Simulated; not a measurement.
TiCo$_{3}$:
```
TiCo3
1.0
    3.52830     0.00000     0.00000
    0.00000     3.52830     0.00000
    0.00000     0.00000     3.52830
Ti Co
1 3
Direct
  0.00000   0.00000   0.00000
  0.50000   0.50000   0.00000
  0.00000   0.50000   0.50000
  0.50000   0.00000   0.50000
```
The run started spin-polarised and ended ferrimagnetic, with Ti antiparallel to Co.

Relaxed with PBEsol. Special points in fractions of this cell's reciprocal vectors: Γ (0.000, 0.000, 0.000); X (0.000, 0.500, 0.000); M (0.500, 0.500, 0.000); R (0.500, 0.500, 0.500).

Q: List the band energies nearest the Fermi level at these points for PBEsol (plane waves, PAW).

A: In eV from the Fermi level; about four levels below and three above (degenerate sets whole), none deeper than 8.9 eV; points with the same levels are listed once.

| k | below | above |
|---|---|---|
| Γ ↑ | -1.40 -1.40 -1.40 -0.26 -0.26 | 0.32 0.61 0.61 0.61 |
| X ↑ | -0.71 -0.71 -0.69 -0.09 | 0.61 1.24 1.24 |
| M ↑ | -1.03 -1.03 -0.50 -0.50 | 1.79 1.79 2.17 2.17 |
| R ↑ | -1.48 -1.48 -1.48 -1.08 -1.08 -0.18 | 0.37 0.37 0.37 |
| Γ ↓ | -3.59 -3.59 -3.59 -1.21 -1.21 -1.21 | 0.12 0.12 0.66 |
| X ↓ | -0.61 -0.49 -0.49 -0.36 | 0.29 0.86 1.26 1.26 |
| M ↓ | -0.67 -0.67 -0.29 -0.26 | 1.80 1.80 2.35 |
| R ↓ | -1.17 -1.17 -1.17 -0.92 -0.92 -0.15 | 0.66 0.66 0.66 |

Space group Pm-3m (Cu3Au type). The workflow started from a Materials Project entry (that database holds measured and hypothetical structures alike); the Crystallography Open Database files this formula in space group No. 221, but the cells were not matched. Whether it is the stable phase at ambient conditions was not checked. Symmetry was held in the PBEsol relaxation; its stability against distortions is not shown here. Magnetic state: ferrimagnetic, the only order run, not a proven ground state.

Potentials: the later of the program's two PAW sets.
